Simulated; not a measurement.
The cell whose phonons are given is a generated cell of Li: the first start was made by placing the elements on the sites of a structure type, and the end was not matched to a known phase here, so it may be hypothetical. Known forms of Li include space group No. 229.

Phonons of a relaxed structure of Li by density-functional perturbation theory (low response-accuracy setting, no LO–TO term) at Γ and zone-boundary points with q components 0 or ½ of the primitive reciprocal vectors. The numbers are results of r2SCAN (plane waves to 500 eV, PAW, scalar-relativistic), not measurements. Γ-centred k-mesh 14×14×14, Fermi–Dirac smearing 0.05 eV. The values are rounded to 5 cm⁻¹; in metals and narrow-gap cells they move by 10 % and more with mesh and smearing.

```yaml
crystal:
  lattice:
    - [0.00000, 2.96249, 2.96249]
    - [2.96249, 0.00000, 2.96249]
    - [2.96249, 2.96249, 0.00000]
  atoms:
    - { symbol: Li, position: [0.25000, 0.25000, 0.25000] }
    - { symbol: Li, position: [0.00000, 0.00000, 0.00000] }
```

Space group Fd-3m (No. 227), diamond type.

Question: Are there soft modes? Where, and how strong?

Answer: It is dynamically unstable: imaginary modes at L (½, 0, 0) (165i cm⁻¹), X (½, ½, 0) (225i cm⁻¹).

Question: Give the phonon wavenumbers.

Answer: 
```
q            wavenumbers (cm⁻¹; i marks imaginary)
-----------  -------------------------------------
Γ                                 0 (×3), 300 (×3)
L (½, 0, 0)         165i (×2), 155i, 290, 355 (×2)
X (½, ½, 0)          225i (×2), 175 (×2), 370 (×2)
```

Question: The atoms are displaced along the most unstable mode at X (½, ½, 0) (one member of a degenerate set) (largest move 0.15 Å) and cell and atoms are relaxed. What results?

Answer: The pattern moves Li by 1.00 (largest amplitude of each element, relative to the largest of all) and lowers the symmetry to P4₁2₁2 (No. 92) in a cell of 4 atoms. On relaxation it does not go back: it reaches Im-3m (No. 229), bcc (W type), 0.52 eV/atom below the parent; volume -19.2 %.

```cif
data_Li2
_chemical_formula_sum 'Li2'
_space_group_name_H-M_alt 'Im-3m'
_space_group_IT_number 229
_space_group_name_Hall '-I 4 2 3'
_cell_length_a 3.47618
_cell_length_b 3.47618
_cell_length_c 3.47618
_cell_angle_alpha 90.000
_cell_angle_beta 90.000
_cell_angle_gamma 90.000
loop_
_atom_site_label
_atom_site_type_symbol
_atom_site_symmetry_multiplicity
_atom_site_Wyckoff_symbol
_atom_site_fract_x
_atom_site_fract_y
_atom_site_fract_z
_atom_site_occupancy
Li1 Li 2 a 0.00000 0.00000 0.00000 1
```
(The calculation used a cell of 1 atom; values per cell refer to that cell.)

Question: The atoms are displaced along the most unstable mode at L (½, 0, 0) (one member of a degenerate set) (largest move 0.15 Å) and cell and atoms are relaxed. What results?

Answer: The pattern moves Li by 1.00 (largest amplitude of each element, relative to the largest of all) and lowers the symmetry to P-1 (No. 2) in a cell of 4 atoms. On relaxation it does not go back: it reaches Fm-3m (No. 225), fcc (Cu type), 0.53 eV/atom below the parent; volume -19.5 %.

```cif
data_Li4
_chemical_formula_sum 'Li4'
_space_group_name_H-M_alt 'Fm-3m'
_space_group_IT_number 225
_space_group_name_Hall '-F 4 2 3'
_cell_length_a 4.37469
_cell_length_b 4.37469
_cell_length_c 4.37469
_cell_angle_alpha 90.000
_cell_angle_beta 90.000
_cell_angle_gamma 90.000
loop_
_atom_site_label
_atom_site_type_symbol
_atom_site_symmetry_multiplicity
_atom_site_Wyckoff_symbol
_atom_site_fract_x
_atom_site_fract_y
_atom_site_fract_z
_atom_site_occupancy
Li1 Li 4 b 0.50000 0.50000 0.50000 1
```
(The calculation used a cell of 1 atom; values per cell refer to that cell.)

No spin polarisation in the result.
